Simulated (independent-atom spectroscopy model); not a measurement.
# X-ray reflectivity of InP / Ni / Ti / Ta / Si

Simulated: specular X-ray reflectivity by Parratt recursion with Névot-Croce roughness and Henke factors; no beam divergence or background; θ is the grazing angle of incidence, not 2θ. Photon energy 8047.8 eV; layers from the top.

```csv
layer,density (g/cm³),thickness (nm),roughness of its top (nm)
InP,4.65,1.64,0.16
Ni,8.1,21.9,0.55
Ti,4.04,8.84,0.43
Ta,15.26,14.7,0.15
Si,2.33,substrate,0.26
```

(θ (°), log₁₀ R): (0.070, -0.01), (0.090, -0.01), (0.110, -0.01), (0.130, -0.02), (0.150, -0.02), (0.170, -0.02), (0.190, -0.02), (0.210, -0.03), (0.230, -0.03), (0.250, -0.03), (0.270, -0.04), (0.290, -0.04), (0.310, -0.05), (0.330, -0.06), (0.350, -0.09), (0.370, -0.15), (0.390, -0.14), (0.410, -0.30), (0.430, -0.84), (0.450, -0.31), (0.470, -0.29), (0.490, -0.54), (0.510, -1.08), (0.530, -0.93), (0.550, -1.19), (0.570, -1.74), (0.590, -1.69), (0.610, -2.47), (0.630, -1.72), (0.650, -1.23), (0.670, -1.22), (0.690, -1.54), (0.710, -1.91), (0.730, -1.79), (0.750, -1.82), (0.770, -2.10), (0.790, -2.13), (0.810, -1.98), (0.830, -2.02), (0.850, -2.09), (0.870, -1.91), (0.890, -1.76), (0.910, -1.83), (0.930, -2.14), (0.950, -2.75), (0.970, -3.03), (0.990, -2.95), (1.010, -3.44), (1.030, -4.08), (1.050, -3.06), (1.070, -2.90), (1.090, -3.09), (1.110, -2.95), (1.130, -2.55), (1.150, -2.37), (1.170, -2.40), (1.190, -2.56), (1.210, -2.69), (1.230, -2.71), (1.250, -2.81)

The reflectivity stays below one half from 0.49° on. Away from its ends the grid shows 10 minima deeper than 0.02 in log₁₀ R, and log₁₀ R is -2.8 at 1.25°.
